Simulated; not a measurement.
A plane-wave DFT run (scalar-relativistic PAW potentials unless the input names others): input and command.

```yaml
crystal:
  lattice:
    - [2.8799155339, 0.0, 0.0]
    - [-1.439957767, 2.4940800132, 0.0]
    - [0.0, 0.0, 4.0916378059]
  atoms:
    - { symbol: Al, position: [0.0, 0.0, 0.5] }
    - { symbol: Ag, position: [0.66666667, 0.33333333, 0.0] }
basis:
  ecutwfc: 420
kpoints:
  mp_grid: { grid: [18, 18, 10] }
hamiltonian:
  xc: pbe
scf:
  occupations: { method: gaussian, width: 0.1 }
  max_iter: 80
output:
  forces: true
  eigenvalues: true
  stress: true
magnetization:
  spin_polarized: many
```

```bash
dft run input.yaml --threads 1 --pin off --max-ram 1331MiB --backend cpu --events-out ev --progress --plain --runs-dir out
```

Task: What will the program do with this input?

Result: The program refuses it, because of a value of the wrong type (magnetization.spin_polarized: not typed → "many"). Without that key it is accepted.

Abridged log:
```
Error: YAML parse error: error: line 23 column 19: invalid boolean (strict mode expects true/false)
  --> <input>:23:19
   |
21 |   stress: true
22 | magnetization:
23 |   spin_polarized: many
   |                   ^ invalid boolean (strict mode expects true/false)
```